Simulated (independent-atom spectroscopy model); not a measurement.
**Data sheet for RbAuBr₃ from an independent-atom model**

Density 5.114 g/cm³ (from a cell in the Crystallography Open Database); formula mass 522 g/mol; mass fractions Rb 16.4 %, Au 37.7 %, Br 45.9 %.

**Electron-excited X-ray lines.** Calculated thin-foil intensities (RBEB ionisation, xraylib yields and rates) for an ideal detector. Only a fixed set of main lines is modelled (Kα, Kβ; from Sc Lℓ, Lη, Lα, Lβ1-4,6,15, Lγ1-3; from Gd Mα and Mβ, which are rough), and Siegbahn partners within 80 eV are merged at their weighted mean. Lines under 0.5 % are left out.

Conditions: 200 keV beam, spectrum up to 10 keV.

| energy (keV) | assignment | relative intensity |
| --- | --- | --- |
| 1.293 | Br Lℓ | 4.3 |
| 1.339 | Br Lη | 1.6 |
| 1.481 | Br Lα1,2 | 100.0 |
| 1.482 | Rb Lℓ | 1.4 |
| 1.523 | Br Lβ6 | 0.50 |
| 1.526 | Br Lβ1 | 43.0 |
| 1.542 | Rb Lη | 0.51 |
| 1.598 | Br Lβ3,4 | 5.8 |
| 1.694 | Rb Lα1,2 | 33.8 |
| 1.752 | Rb Lβ1 | 14.5 |
| 1.823 | Rb Lβ3,4 | 2.0 |
| 2.121 | Au Mα1,2 | 50.0 |
| 2.203 | Au Mβ | 26.8 |
| 8.494 | Au Lℓ | 1.7 |
| 9.628 | Au Lα2 | 3.4 |
| 9.713 | Au Lα1 | 29.8 |

**X-ray optical constants.** Computed refractive index n = 1 − δ + iβ (Henke tables, independent atoms, no near-edge structure). The attenuation length counts photoabsorption alone, and no critical angle is given where β exceeds 0.3 δ.

```csv
hν (eV),δ,β,attenuation length (μm),critical angle (°)
91.84,1.829e-02,9.980e-03,0.108,–
97.8,1.527e-02,9.185e-03,0.110,–
340,3.507e-03,3.125e-03,0.0929,–
392.4,2.989e-03,2.285e-03,0.110,–
895,8.060e-04,2.651e-04,0.416,–
929.7,7.512e-04,2.368e-04,0.448,–
1253.6,4.105e-04,9.044e-05,0.870,1.64
1740,2.036e-04,7.732e-05,0.733,–
3520,6.911e-05,1.633e-05,1.72,0.674
6403.8,2.146e-05,1.932e-06,7.97,0.375
22162.9,1.829e-06,1.088e-07,40.9,0.110
```

The total electron density is 1.30 per Å³.

**Photoelectron survey.** Simulated survey. Each area is atoms × Dirac-Hartree-Slater cross section × dipole angular factor (unpolarised light) × TPP-2M mean free path, with flat transmission and tabulated elemental binding energies, so there are no chemical shifts. The TPP-2M gap parameter is set to 0, which shortens the paths if the solid is an insulator. Listed are full shells bound by more than 14 eV, with kinetic energy above 150 eV and area above 1 % of the strongest (a doublet is listed only if both partners pass the cuts on binding and kinetic energy, and then whole if its stronger partner passes 1 %); Auger lines and the 2s levels of N, O and F are left out, and shallow levels are bands in real solids.

Conditions: photon energy 1253.6 eV, 54.7° between source and analyser.

Peaks as binding energy (eV) (assignment, relative intensity): 15.3 (Rb 4p3/2, 3.9), 16.3 (Rb 4p1/2, 2.0), 27.0 (Br 4s, 5.0), 30.5 (Rb 4s, 2.2), 57.2 (Au 5p3/2, 9.2), 69.0 (Br 3d5/2, 55.6), 70.0 (Br 3d3/2, 38.1), 74.2 (Au 5p1/2, 3.7), 83.9 (Au 4f7/2, 100.0), 87.6 (Au 4f5/2, 78.2), 107.2 (Au 5s, 3.8), 112.0 (Rb 3d5/2, 26.5), 113.0 (Rb 3d3/2, 18.2), 182.0 (Br 3p3/2, 84.4), 189.0 (Br 3p1/2, 43.2), 239.1 (Rb 3p3/2, 32.5), 248.7 (Rb 3p1/2, 16.5), 257.0 (Br 3s, 35.0), 326.7 (Rb 3s, 12.8), 335.1 (Au 4d5/2, 81.8), 353.2 (Au 4d3/2, 54.4), 546.3 (Au 4p3/2, 32.7), 642.7 (Au 4p1/2, 9.8), 762.1 (Au 4s, 8.1).

**Electron mean free paths.** Computed with TPP-2M (inelastic) and free-atom Dirac partial waves (elastic, transport); the effective attenuation length for overlayers is L = λ(1 − 0.738 ω) with albedo ω = λ/(λ + λ_tr). The TPP-2M gap parameter is set to 0, which shortens the paths if the solid is an insulator. Both formulas are extrapolated above 2 keV.

TPP-2M valence count per formula unit: 33; free-electron plasmon energy 16.4 eV.

| energy (eV) | inelastic λ (nm) | elastic (nm) | transport (nm) | albedo | attenuation length (nm) |
| --- | --- | --- | --- | --- | --- |
| 100 | 0.526 | 0.472 | 1.90 | 0.217 | 0.442 |
| 151 | 0.626 | 0.584 | 2.13 | 0.227 | 0.521 |
| 200 | 0.726 | 0.675 | 2.28 | 0.241 | 0.597 |
| 700 | 1.67 | 1.31 | 5.17 | 0.244 | 1.37 |
| 1280 | 2.64 | 1.80 | 9.86 | 0.211 | 2.23 |
| 1400 | 2.83 | 1.89 | 10.9 | 0.206 | 2.40 |
| 3000 | 5.21 | 2.89 | 28.8 | 0.153 | 4.62 |
| 5000 | 7.95 | 3.91 | 58.7 | 0.119 | 7.25 |
